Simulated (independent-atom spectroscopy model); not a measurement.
# Electron backscattering and penetration of Tb₂Pd₂Pb

Material: Tb₂Pd₂Pb, density 11.061 g/cm³ (from a cell in the Crystallography Open Database). Monte Carlo simulation with 6000 electron tracks, free-atom Dirac elastic cross sections and the Joy-Luo stopping power; no straggling, secondaries or channelling.

Beam tilt 45° from the normal.

```
beam (keV)  backscatter coefficient  mean exit energy / beam energy  depth holding 99 % of tracks (nm)  median deposition depth (nm)  radius holding 90 % of exits (nm)
         5                     0.51                            0.77                                100                            26                                 56
         7                     0.51                            0.77                                170                            44                                 92
        30                     0.54                            0.80                               1600                           440                                890
```

Run: 1.1 s of CPU time on 1 thread of Intel(R) Xeon(R) Processor @ 2.60GHz (shared host), peak memory 0.87 GiB.
